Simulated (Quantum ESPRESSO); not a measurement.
```
AlCs2NaF6
1.0
    0.00000     4.37511     4.37511
    4.37511     0.00000     4.37511
    4.37511     4.37511     0.00000
Cs Na Al F
2 1 1 6
Cartesian
  6.56266   6.56266   6.56266
  2.18755   2.18755   2.18755
  4.37511   4.37511   4.37511
  0.00000   0.00000   0.00000
  1.86213   4.37511   4.37511
  6.88809   4.37511   4.37511
  4.37511   1.86213   4.37511
  4.37511   6.88809   4.37511
  4.37511   4.37511   1.86213
  4.37511   4.37511   6.88809
```
The cell comes from the Materials Project (a computed structure). It is Cs2NaAlF6 in Fm-3m; whether this form has been observed was not checked. Stability against distortions was not tested.

A lattice sum over point charges, one formal value an element (Cs +1, Na +1, Al +3, F -1), with no Sternheimer factor, costs far less than a self-consistent run. Taken along the main axis of each site's self-consistent tensor, it gives:

| site | V along that axis, point charges (a.u.) |
|---|---|
| F (atoms 5, 6, 7, 8, 9, 10) | 0.116 |

How do the values of the PAW reconstruction of the field gradient on a scalar-relativistic PBE ground state (a modified build of Quantum ESPRESSO, JTH datasets) compare?


```json
[
 {"site": "F", "Vzz, PAW (a.u.)": "0.784", "PAW over point charges": "6.7"}
]
```
  Cores are frozen. Against all-electron runs on small test molecules, this scheme's |Vzz| missed by −6 to +4 % (−29 % in KF) on F.
